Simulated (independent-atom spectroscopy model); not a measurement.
## X-ray reflectivity of CuO / TiSi₂ / Sc / BaTiO₃ / GaAs

Simulated: specular X-ray reflectivity by Parratt recursion with Névot-Croce roughness and Henke factors; no beam divergence or background; θ is the grazing angle of incidence, not 2θ. Photon energy 10000 eV; layers from the top.

```tsv
layer	density (g/cm³)	thickness (nm)	roughness of its top (nm)
CuO	6.02	5.13	0.71
TiSi₂	3.57	5.61	0.13
Sc	2.8	1.85	0.45
BaTiO₃	5.37	1.79	0.6
GaAs	5.32	substrate	0.6
```

```tsv
θ (°)	log₁₀ R
0.1	-0.03
0.15	-0.06
0.2	-0.10
0.25	-1.05
0.3	-0.85
0.35	-1.05
0.4	-1.40
0.45	-1.83
0.5	-2.16
0.55	-2.26
0.6	-2.38
0.65	-2.70
0.7	-3.39
0.75	-5.11
0.8	-3.53
0.85	-3.29
0.9	-3.40
0.95	-3.78
1	-4.23
1.05	-3.97
1.1	-3.74
1.15	-3.72
1.2	-3.89
1.25	-4.24
1.3	-4.82
1.35	-5.69
1.4	-6.13
1.45	-6.27
1.5	-6.09
1.55	-5.50
1.6	-5.17
1.65	-5.04
1.7	-5.04
1.75	-5.11
1.8	-5.23
1.85	-5.36
1.9	-5.48
1.95	-5.58
2	-5.68
2.05	-5.75
2.1	-5.82
2.15	-5.87
2.2	-5.92
2.25	-5.95
2.3	-5.97
2.35	-5.98
2.4	-5.98
2.45	-5.99
2.5	-6.02
2.55	-6.05
```

The reflectivity stays below one half from 0.25° on. Away from its ends the grid shows 4 minima deeper than 0.02 in log₁₀ R, and log₁₀ R is -6.1 at 2.55°.
